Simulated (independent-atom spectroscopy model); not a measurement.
Calculated: specular X-ray reflectivity by Parratt recursion with Névot-Croce roughness and Henke factors; no beam divergence or background; θ is the grazing angle of incidence, not 2θ. Photon energy 17479.3 eV (λ = 0.7093 Å).

Q: A film of Ir lies on SrTiO₃ (density 5.12 g/cm³, roughness 0.24 nm). What thickness, density and surface roughness give this curve?

| θ (°) | log₁₀ R |
| --- | --- |
| 0.1 | -0.04 |
| 0.15 | -0.07 |
| 0.2 | -0.12 |
| 0.25 | -0.24 |
| 0.3 | -0.49 |
| 0.35 | -1.05 |
| 0.4 | -2.24 |
| 0.45 | -2.07 |
| 0.5 | -1.81 |
| 0.55 | -1.94 |
| 0.6 | -2.37 |
| 0.65 | -3.34 |
| 0.7 | -3.42 |
| 0.75 | -2.85 |
| 0.8 | -2.77 |
| 0.85 | -2.96 |
| 0.9 | -3.46 |
| 0.95 | -4.88 |
| 1 | -4.04 |
| 1.05 | -3.58 |
| 1.1 | -3.53 |
| 1.15 | -3.74 |
| 1.2 | -4.27 |
| 1.25 | -6.24 |
| 1.3 | -4.69 |
| 1.35 | -4.26 |
| 1.4 | -4.21 |
| 1.45 | -4.42 |
| 1.5 | -4.93 |
| 1.55 | -6.32 |
| 1.6 | -5.33 |
| 1.65 | -4.91 |
| 1.7 | -4.86 |
| 1.75 | -5.05 |
| 1.8 | -5.52 |
| 1.85 | -6.38 |
| 1.9 | -5.92 |
| 1.95 | -5.55 |
| 2 | -5.50 |
| 2.05 | -5.67 |

A: The curve was made with thickness 6.64 nm, density 21.91 g/cm³ and roughness 0.33 nm. In a fit the fringe spacing fixes the thickness, the fringe contrast, and the critical angle where the film's is the higher one, the density, and the decay at high angle the roughness. Three successive clear minima on this grid, from 1.25° to 1.85°, give λ/(2Δsin θ) ≈ 6.8 nm without a refraction correction.
